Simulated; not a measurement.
WSe$_{2}$:
```yaml
crystal:
  lattice:
    - [3.30558, 0.00000, 0.00000]
    - [0.00000, 5.94988, 0.00000]
    - [0.00000, 0.00000, 34.00000]
  atoms:
    - { symbol: W, position: [0.25000, 0.81050, 0.50251] }
    - { symbol: W, position: [0.75000, 0.18950, 0.49749] }
    - { symbol: Se, position: [0.75000, 0.91623, 0.55564] }
    - { symbol: Se, position: [0.25000, 0.42321, 0.54125] }
    - { symbol: Se, position: [0.25000, 0.08377, 0.44436] }
    - { symbol: Se, position: [0.75000, 0.57679, 0.45875] }
```
The layer is periodic in x and y and isolated along z.

In-plane strain on the PBE-relaxed layer, atoms relaxed; the unnamed program at the PBE level (PAW). Strained cells keep their symmetry and size, so buckling under compression is not allowed; words on stability below refer to the unstrained layer.

```json
[
 {"strain x / y (%)": "-4 / -4", "ΔE (meV/atom)": "(withheld)", "tension xx (N/m)": "(withheld)", "tension yy (N/m)": "(withheld)", "thickness (Å)": "(withheld)", "work function (eV)": "(withheld)"},
 {"strain x / y (%)": "-2 / -2", "ΔE (meV/atom)": "(withheld)", "tension xx (N/m)": "(withheld)", "tension yy (N/m)": "(withheld)", "thickness (Å)": "(withheld)", "work function (eV)": "(withheld)"},
 {"strain x / y (%)": "-1 / 0", "ΔE (meV/atom)": "1.1", "tension xx (N/m)": "-1.12", "tension yy (N/m)": "-0.27", "thickness (Å)": "3.79", "work function (eV)": "4.90"},
 {"strain x / y (%)": "0 / -1", "ΔE (meV/atom)": "1.4", "tension xx (N/m)": "-0.26", "tension yy (N/m)": "-1.34", "thickness (Å)": "3.79", "work function (eV)": "4.96"},
 {"strain x / y (%)": "0 / 0", "ΔE (meV/atom)": "0.0", "tension xx (N/m)": "0.00", "tension yy (N/m)": "0.00", "thickness (Å)": "3.78", "work function (eV)": "4.96"},
 {"strain x / y (%)": "0 / 1", "ΔE (meV/atom)": "1.3", "tension xx (N/m)": "0.25", "tension yy (N/m)": "1.28", "thickness (Å)": "3.77", "work function (eV)": "4.96"},
 {"strain x / y (%)": "1 / 0", "ΔE (meV/atom)": "1.1", "tension xx (N/m)": "1.06", "tension yy (N/m)": "0.25", "thickness (Å)": "3.77", "work function (eV)": "5.02"},
 {"strain x / y (%)": "2 / 2", "ΔE (meV/atom)": "11.4", "tension xx (N/m)": "2.45", "tension yy (N/m)": "2.87", "thickness (Å)": "3.74", "work function (eV)": "5.07"},
 {"strain x / y (%)": "4 / 4", "ΔE (meV/atom)": "43.2", "tension xx (N/m)": "4.38", "tension yy (N/m)": "5.21", "thickness (Å)": "3.70", "work function (eV)": "5.16"}
]
```

Problem. Complete the blanks.

Solution. 
- -2 / -2, ΔE (meV/atom): 12.4
- -2 / -2, tension xx (N/m): -2.93
- -2 / -2, tension yy (N/m): -3.35
- -2 / -2, thickness (Å): 3.82
- -2 / -2, work function (eV): 4.83
- -4 / -4, ΔE (meV/atom): 51.0
- -4 / -4, tension xx (N/m): -6.27
- -4 / -4, tension yy (N/m): -6.97
- -4 / -4, thickness (Å): 3.85
- -4 / -4, work function (eV): 4.69

Space group P2_1/m (1T′-type). The layer was typed in or built on a layer type; whether it exists free-standing was not checked. Symmetry was held in the PBE relaxation; whether a distortion lowers the energy is not shown. No spin polarisation was allowed. Scalar-relativistic: spin–orbit coupling is off unless named, which matters more the heavier the elements.

Potentials: the later of the program's two PAW sets.
